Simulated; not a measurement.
**Zn₂NiO₄ and its competing phases**

Computed with DFT PBE, scalar-relativistic, plane waves, PAW. All cells share a 420 eV cutoff and Γ-centred k meshes spaced about 0.3 Å⁻¹ or finer (0.25 for metals, 2π included). No spin polarisation.

Energies over the elements count from the elements' standard structures at the same level (O₂ as a molecule), with no fitted energy shifts.

Temperature and zero-point effects are left out. No dispersion correction is applied, so the spacing and binding between layers, chains or molecules are poorly described (NiO2 R-3m). In such compounds of Ni a zero gap at this level may well be an artefact, since no Hubbard U is applied. A magnetic state wasn't ruled out in cells without spin, among them Zn2NiO4 Imma.

The competitors are the elements and 16 reference phases of this chemical system (from databases or known types, among them Ni3O2, Ni3O4, Ni5O6, NiO, NiO2, Zn11Ni2, Zn22Ni3, Zn2NiO3), relaxed at the same level; other known phases may be missing.

The candidate was reached from: a cell proposed by chemical analogy.

```yaml
crystal:
  lattice:
    - [-2.91337, 2.94239, 4.30423]
    - [2.91337, -2.94239, 4.30423]
    - [2.91337, 2.94239, -4.30423]
  atoms:
    - { symbol: Zn, position: [0.39538, 0.14538, 0.25000] }
    - { symbol: Zn, position: [0.60462, 0.85462, 0.75000] }
    - { symbol: Zn, position: [0.00000, 0.00000, 0.50000] }
    - { symbol: Zn, position: [0.00000, 0.50000, 0.00000] }
    - { symbol: Ni, position: [0.00000, 0.50000, 0.50000] }
    - { symbol: Ni, position: [0.50000, 0.50000, 0.00000] }
    - { symbol: O, position: [0.25188, 0.28332, 0.53144] }
    - { symbol: O, position: [0.79514, 0.28047, 0.51466] }
    - { symbol: O, position: [0.25188, 0.72044, 0.96856] }
    - { symbol: O, position: [0.26581, 0.28047, 0.98534] }
    - { symbol: O, position: [0.73419, 0.71953, 0.01466] }
    - { symbol: O, position: [0.20486, 0.71953, 0.48534] }
    - { symbol: O, position: [0.74812, 0.71668, 0.46856] }
    - { symbol: O, position: [0.74812, 0.27957, 0.03144] }
```

Task: Into what would it decompose?

Result: Its formation energy is -1.067 eV/atom. The lowest competing mixture at this composition is this:

| phase | space group | source | share of atoms | ΔE_f (eV/atom) |
| --- | --- | --- | --- | --- |
| NiO2 | R-3m (No. 166) | COD | 0.4286 | -0.703 |
| ZnO | P6_3mc (No. 186) | COD | 0.5714 | -1.424 |

The mixture lies at -1.115 eV/atom, and the candidate lies 48 meV/atom above it. The candidate matches no cell in the subsets of the Crystallography Open Database and the Materials Project at hand. Such a margin is small enough for a metastable phase. Phonons aren't part of this comparison.
